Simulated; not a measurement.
ZrCu$_{5}$ in space group F-43m (No. 216; Cu on 4c, Cu on 16e, Zr on 4a) at seven volumes, the unnamed program at the r²SCAN level (PAW), atoms relaxed in a fixed cubic cell at each. One row is withheld.

```tsv
V (Å³/atom)	P (GPa)
12.052	18.24
12.449	?
12.847	5.08
13.244	0.00
13.641	-4.27
14.039	-7.87
14.436	-10.89
```

Question: Fit the shown pressures and predict the withheld one.

Answer: Third-order Birch–Murnaghan: P = (3/2)B₀(x^(7/2) − x^(5/2))[1 + (3/4)(B′ − 4)(x − 1)] with x = (V₀/V)^(2/3). Least squares on the six rows gives V₀ = 13.244 Å³/atom, B₀ = 154.8 GPa, B′ = 4.70. At V = 12.449, x = 1.0421 and P = 11.09 GPa. The run itself gave 11.10 GPa.

The workflow started from an entry of the Crystallography Open Database (COD). Its standing as an ambient phase is unchecked. The r²SCAN relaxation kept the symmetry of its start; its stability against distortions is not shown here. The run is not spin-polarised.

Potentials: the later of the program's two PAW sets.
